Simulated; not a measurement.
CmNi in the CrB-type structure

Method: PBE+U (U_eff = 4 eV on Cm 5f), scalar-relativistic; collinear spin; PAW, 420 eV, 8×8×8 k-mesh, Gaussian smearing of 0.05 eV. The datasets are the program's generated set soft_2.

```yaml
crystal:
  lattice:
    - [1.91057, -5.25057, 0.00000]
    - [1.91057, 5.25057, 0.00000]
    - [0.00000, 0.00000, 4.23019]
  atoms:
    - { symbol: Cm, position: [0.86038, 0.13962, 0.25000] }
    - { symbol: Cm, position: [0.13962, 0.86038, 0.75000] }
    - { symbol: Ni, position: [0.57081, 0.42919, 0.25000] }
    - { symbol: Ni, position: [0.42919, 0.57081, 0.75000] }
```

The cell came from substitution into a structure type; no database entry of this phase was matched, which doesn't show that none exists.

Magnetic state: ferromagnetic, site spin moments Cm 6.89; Ni -0.10 μB.

Task: Which orbitals carry the states at the Fermi level, and how many states are there?

Result: Within 0.1 eV of it: Cm 6d 55 %, Ni 3d 28 % (shares among the projected shells; no valence p shell of Cm is among them; no valence p shell of Ni is among them). The density of states at the Fermi level is about 3 states/eV per cell, averaged over 0.3 eV.

Density of states (tetrahedra, averaged over 0.5 eV; states/eV per cell of 4 atoms; energy in eV from the Fermi level):

```tsv
E (eV)	DOS
-7.10	0.0
-6.60	0.1
-6.10	0.2
-5.60	4.6
-5.10	24.2
-4.60	0.8
-4.10	1.2
-3.60	1.9
-3.10	2.8
-2.60	7.2
-2.10	10.7
-1.60	10.8
-1.10	11.2
-0.60	2.2
-0.10	3.0
0.40	3.3
0.90	3.9
1.40	4.8
1.90	4.6
2.40	9.6
2.90	16.0
3.40	4.9
3.90	2.8
4.40	2.4
4.90	2.2
5.40	3.3
5.90	2.7
```

No spin–orbit coupling, a notable omission for heavy elements. The run wasn't fully tested for a lower electronic state. Site moments are of spin, integrated over atomic spheres.

The run behind this (4 atoms in its input, 2 SCF iterations) took 2.5 min on 2 threads (processor not recorded). The program was a development build.
